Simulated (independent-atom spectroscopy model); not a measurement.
# X-ray reflectivity of Be / Ru / Co / InP

Model calculation of the specular X-ray reflectivity by Parratt recursion with Névot-Croce roughness and Henke factors; no beam divergence or background; θ is the grazing angle of incidence, not 2θ. Photon energy 17479.3 eV; layers from the top.

```tsv
layer	density (g/cm³)	thickness (nm)	roughness of its top (nm)
Be	1.8	17.4	0.86
Ru	10.57	30.5	0.5
Co	8.64	25	0.44
InP	4.81	substrate	0.43
```

(θ (°), log₁₀ R): (0.060, 0.00), (0.070, 0.00), (0.080, 0.00), (0.090, 0.00), (0.100, 0.00), (0.110, -0.01), (0.120, -0.01), (0.130, -0.02), (0.140, -0.02), (0.150, -0.02), (0.160, -0.02), (0.170, -0.03), (0.180, -0.04), (0.190, -0.06), (0.200, -0.18), (0.210, -0.97), (0.220, -0.78), (0.230, -0.92), (0.240, -1.31), (0.250, -1.15), (0.260, -1.19), (0.270, -1.81), (0.280, -1.52), (0.290, -2.19), (0.300, -1.84), (0.310, -1.68), (0.320, -2.36), (0.330, -2.19), (0.340, -1.94), (0.350, -2.44), (0.360, -2.07), (0.370, -2.01), (0.380, -2.82), (0.390, -2.53), (0.400, -2.32), (0.410, -2.86), (0.420, -2.89), (0.430, -2.49), (0.440, -2.79), (0.450, -3.45), (0.460, -2.60), (0.470, -2.62), (0.480, -3.24), (0.490, -2.89), (0.500, -2.85), (0.510, -3.66), (0.520, -3.32), (0.530, -2.92), (0.540, -3.16), (0.550, -3.95)

The reflectivity stays below one half from 0.21° on. Away from its ends the grid shows 11 minima deeper than 0.02 in log₁₀ R, and log₁₀ R is -3.9 at 0.55°. Above the critical angle this step would barely resolve the fastest fringes.
